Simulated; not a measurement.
Input file for the program:

Input:
```yaml
crystal:
  lattice:
    - [4.2103063293, 0.0, 0.0]
    - [-2.1051531647, 3.6462322389, 0.0]
    - [0.0, 0.0, 5.0327284766]
  atoms:
    - { symbol: Ba, position: [0.0, 0.0, 0.9987944185] }
    - { symbol: Ga, position: [0.6666666667, 0.3333333333, 0.5374096623] }
    - { symbol: Si, position: [0.3333333333, 0.6666666667, 0.4569960351] }
    - { symbol: H, position: [0.6666666667, 0.3333333333, 0.8804998841] }
kpoints:
  mp_grid: { grid: [8, 8, 6] }
hamiltonian:
  xc: lda
  pseudopotentials: { kind: paw }
scf:
  occupations: { method: fixed }
phonons:
  method: dfpt
  response_accuracy: low
  eigenvectors: true
  rigid_motions: translations
  dielectric: true
```

Output (shortened):

```
Pseudopotential: Ba, paw, valence charge 10
Pseudopotential: Ga, paw, valence charge 13
Pseudopotential: Si, paw, valence charge 4
Pseudopotential: H, paw, valence charge 1
Functional definition: SPW92
Crystal: 4 atoms, lattice volume = 77.261 Å³
Basis set: ecut = 420 eV, 1487 PW (Γ), exchange–correlation on 60×60×72 points (8 copies of the dense FFT grid, shifted against one another)
Bands: 18, of which v1, the nominal top of the filled ones, is band 14 counted from 1 (13 counted from 0)
Symmetry: 6 space group operations
k-points: 114 of 384 (irreducible under 2 space group operations, time reversal used)
SCF iter   1: F=—  HF=-10112.853498 eV  |F-HF|=—  |Δ(HF+E_count)|=         —  Δρ=7.33e-3  dr2=3.13e-2  ethr=1.77e-3  ⟨swp⟩=4.3  Hψ=9296  notcnv=0  defer=185
preconditioner: auto → Resta (q_TF=auto, 2.304 Å⁻¹)
SCF iter   2: F=—  HF=-10112.843560 eV  |F-HF|=—  |Δ(HF+E_count)|=   9.94e-3  Δρ=3.55e-3  dr2=6.77e-3  ethr=1.12e-4  ⟨swp⟩=2.0  Hψ=3500  notcnv=0  defer=222
SCF iter   3: F=—  HF=-10112.841682 eV  |F-HF|=—  |Δ(HF+E_count)|=   1.88e-3  Δρ=5.24e-4  dr2=1.65e-4  ethr=2.42e-5  ⟨swp⟩=3.4  Hψ=3808  notcnv=0  defer=222
SCF iter   4: F=—  HF=-10112.841580 eV  |F-HF|=—  |Δ(HF+E_count)|=   1.02e-4  Δρ=2.63e-4  dr2=3.48e-5  ethr=5.89e-7  ⟨swp⟩=2.0  Hψ=3750  notcnv=0  defer=222
SCF iter   5: F=—  HF=-10112.841568 eV  |F-HF|=—  |Δ(HF+E_count)|=   1.19e-5  Δρ=9.68e-5  dr2=6.33e-6  ethr=1.24e-7  ⟨swp⟩=2.0  Hψ=2623  notcnv=0  defer=16
SCF iter   6: F=—  HF=-10112.841567 eV  |F-HF|=—  |Δ(HF+E_count)|=   1.02e-6  Δρ=2.76e-5  dr2=6.27e-7  ethr=2.26e-8  ⟨swp⟩=2.0  Hψ=2623  notcnv=0  defer=5
SCF iter   7: F=—  HF=-10112.841566 eV  |F-HF|=—  |Δ(HF+E_count)|=   1.40e-6  Δρ=5.41e-6  dr2=2.59e-8  ethr=2.24e-9  ⟨swp⟩=2.0  Hψ=3427  notcnv=0  defer=2
SCF iter   8: F=—  HF=-10112.841566 eV  |F-HF|=—  |Δ(HF+E_count)|=   8.53e-9  Δρ=9.97e-7  dr2=6.14e-10  ethr=9.24e-11  ⟨swp⟩=2.0  Hψ=3557  notcnv=0  defer=2
SCF iter  10: F=-10112.841566 eV  HF=-10112.841566 eV  |F-HF|=3.64e-12  |Δ(HF+E_count)|=  4.18e-11  Δρ=2.43e-8  dr2=6.99e-13  ethr=1.00e-12  ⟨swp⟩=6.0  Hψ=10148  notcnv=0
SCF 1 converged in 10 iterations: F = -10112.841566 eV  dr2 = 6.99e-13
NSCF: frozen V_eff on 2 k-points
DFPT response loops at Γ: preconditioner auto → Resta (q_TF=auto, 2.304 Å⁻¹)  ε∞=11.3 (no band partly filled) …
── the response to a field inside a basis, on 14×14×10 k-points: an SCF that follows is theirs, and a resumed run solves both again ──
Crystal: 4 atoms, lattice volume = 77.261 Å³
Bands: 15, of which v1, the nominal top of the filled ones, is band 14 counted from 1 (13 counted from 0)
k-points: 525
SCF iter   1: F=—  HF=-10112.841073 eV  |F-HF|=—  |Δ(HF+E_count)|=         —  Δρ=1.60e-4  dr2=1.13e-5  ethr=1.00e-1
preconditioner: auto → Resta (q_TF=auto, 2.304 Å⁻¹)
SCF iter   2: F=—  HF=-10112.841072 eV  |F-HF|=—  |Δ(HF+E_count)|=   1.97e-6  Δρ=9.90e-5  dr2=3.99e-6  ethr=4.05e-8
SCF iter   3: F=—  HF=-10112.841071 eV  |F-HF|=—  |Δ(HF+E_count)|=   2.51e-7  Δρ=2.11e-5  dr2=2.29e-7  ethr=1.42e-8
SCF iter   4: F=-10112.841071 eV  HF=-10112.841071 eV  |F-HF|=1.20e-10  |Δ(HF+E_count)|=   3.86e-7  Δρ=4.97e-6  dr2=1.83e-8  ethr=8.17e-10
SCF 1 converged in 4 iterations: F = -10112.841071 eV  dr2 = 1.83e-8
DFPT response loops at Γ: preconditioner auto → Resta (q_TF=auto, 2.304 Å⁻¹)  ε∞=11.8 (no band partly filled) …
WARN: field response: ε∞ stands inside a basis, on 14×14×10 points …
SCF converged after 10 iterations
Free energy (F): -10112.841566 eV
Harris-Foulkes:  -10112.841566 eV  (|F-HF|=3.64e-12)
Internal energy: -10112.841566 eV  (E = F + TS)
E sigma→0 (E₀):  -10112.841566 eV
Fermi energy:    8.584059 eV
--- Per-component energies (eV) ---
  E_band       = -75.738035
  E_kinetic    = 341.109101
  E_local      = -2481.071314  (includes V_loc(G=0)·N_el)
  E_nonlocal   = 513.873104
  E_hartree    = 1129.858293
  E_xc         = -301.391499
  E_vxc        = -255.778048  (∫ρ·V_xc dr)
  E_paw        = -7455.703348  (= ΣΔE_a)
  E_vpaw       = -453.586158  (= ΣTr[D̂ρ^β])
  E_aug_tail   = -0.001294  (compensation charges beyond the density's cutoff)
  E_ewald      = -1861.609935
  E_core_change = 2.095326  (= ΣΔE_core)
  E_smearing   =  0.000000  (= −TS)
  E_closure    = 0.000000  (closes the sum)
  Σ components = -10112.841566   (vs F -10112.841566, Δ=0.00e0)
  [band-id]    e_kinetic+e_local+e_nonlocal+2·e_hartree+e_vxc+e_vpaw+e_augmentation_tail = -75.738022   (vs E_band -75.738035, Δ=1.37e-5)
--- Band table (eV; the first three rows and the last of 114) ---
  k-point 0: bands = ["-18.6213", "-6.2441", "-6.1828", "-6.1828", "-6.1344", "-6.1344", "-4.0649", "-3.5401", "-3.5401", "-1.2264", "4.4878", "7.5812", "7.8746", "7.8746", "9.2456", "11.8375", "11.8375", "12.7682"]
  k-point 1: bands = ["-18.6198", "-6.2426", "-6.1824", "-6.1824", "-6.1352", "-6.1352", "-4.2042", "-3.5366", "-3.5366", "-0.9409", "4.1541", "7.7924", "7.9649", "7.9649", "9.3703", "11.1928", "11.1928", "12.2594"]
  k-point 2: bands = ["-18.6167", "-6.2396", "-6.1815", "-6.1815", "-6.1369", "-6.1369", "-4.4369", "-3.5296", "-3.5296", "-0.3523", "3.4826", "8.1810", "8.1810", "8.2581", "9.5754", "10.5154", "10.5154", "11.5014"]
  k-point 113: bands = ["-18.5434", "-6.2236", "-6.1918", "-6.1706", "-6.1483", "-6.1356", "-4.2873", "-4.0444", "-3.8682", "0.6848", "2.4968", "5.2365", "6.2077", "7.8261", "11.7165", "12.2158", "12.7076", "13.0159"]
--- Phonons (Γ-DFPT): 8 representative perturbations + reference, on 114 of 384 k-points (Σ response iterations 24) ---
  ASR residual: 8.233e-5 → 0.000e0 eV/Å²; symmetrization residual: 2.000e-5 eV/Å²
  ASR residual per site (eV/Å²): 7.90e-5 3.08e-5 4.45e-5 8.23e-5
  Γ frequencies (cm⁻¹): 0.00 0.00 0.00 119.97 119.97 134.09 175.46 334.49 334.49 911.04 911.04 1164.90
  ε∞ (high-frequency dielectric tensor):
       18.877856     0.000000     0.000000
        0.000000    18.877856     0.000000
        0.000000     0.000000    14.677425
  ε⁰ (static dielectric tensor: ions relaxed, cell fixed):
       22.426716     0.000000     0.000000
        0.000000    22.426716     0.000000
        0.000000     0.000000    21.535914
  ε⁰ − ε∞ (ionic part):
        3.548861     0.000000     0.000000
        0.000000     3.548861     0.000000
        0.000000     0.000000     6.858489
  softest optical mode at Γ: 119.97 cm⁻¹; the repairs (sum rule, projections) moved no ω² at Γ by more than (9.32 cm⁻¹)²
  Born effective charges Z* (e; rows j = field, columns β = displacement):
    site 0:
         1.79866    0.00000    0.00000
         0.00000    1.79866    0.00000
         0.00000    0.00000    2.18339
    site 1:
         1.97527    0.00000    0.00000
         0.00000    1.97527    0.00000
         0.00000    0.00000    1.55794
    site 2:
        -2.39348    0.00000    0.00000
         0.00000   -2.39348    0.00000
         0.00000    0.00000   -2.05541
    site 3:
        -1.38045    0.00000    0.00000
         0.00000   -1.38045    0.00000
         0.00000    0.00000   -1.68592
  Z* charge neutrality: 2.764e-3 e pre-enforcement
  solved inside a basis spanned on kpoints, on 14×14×10 k-points transformed towards the longest dipole …
  optical modes at Γ without the LO–TO term, one row a degenerate level:
      ω (cm⁻¹)  modes    IR ((D/Å)²/amu)
        119.97      2             0.2437
        134.09      1             0.7000
        175.46      1             4.9880
        334.49      2            15.4675
        911.04      2            84.6016
       1164.90      1            64.4405
  optical modes at Γ + LO–TO along q̂ = [1.0000, 0.0000, 0.0000]:
      ω (cm⁻¹)  modes    IR ((D/Å)²/amu)
        119.97      1             0.1219
        120.59      1             0.0858
        134.09      1             0.7000
        175.46      1             4.9880
        334.49      1             7.7337
        349.72      1             6.5516
        911.04      1            42.3008
        944.86      1            43.5191
       1164.90      1            64.4405
  optical modes at Γ + LO–TO along q̂ = [0.0000, 1.0000, 0.0000]:
      ω (cm⁻¹)  modes    IR ((D/Å)²/amu)
        119.97      1             0.1219
        120.59      1             0.0858
        134.09      1             0.7000
        175.46      1             4.9880
        334.49      1             7.7337
        349.72      1             6.5516
        911.04      1            42.3008
        944.86      1            43.5191
       1164.90      1            64.4405
  optical modes at Γ + LO–TO along q̂ = [0.0000, 0.0000, 1.0000]:
      ω (cm⁻¹)  modes    IR ((D/Å)²/amu)
        119.97      2             0.2437
        136.69      1             0.1963
        199.69      1             4.5710
        334.49      2            15.4675
        911.04      2            84.6016
       1216.18      1            65.3612
```

Cost: around 4 core-minutes (rough) on shared cores.

Space group P3m1. The workflow started from a Materials Project entry (that database holds measured and hypothetical structures alike); the Crystallography Open Database files this formula in space group No. 156, but the cells were not matched. Its standing as an ambient phase is unchecked. The LDA relaxation kept the symmetry of its start; phonons on a q-mesh show no instability. Scalar-relativistic: spin–orbit coupling is off unless named, which matters more the heavier the elements.

Potentials: the later of the program's two PAW sets.

The program is a plane-wave DFT code.
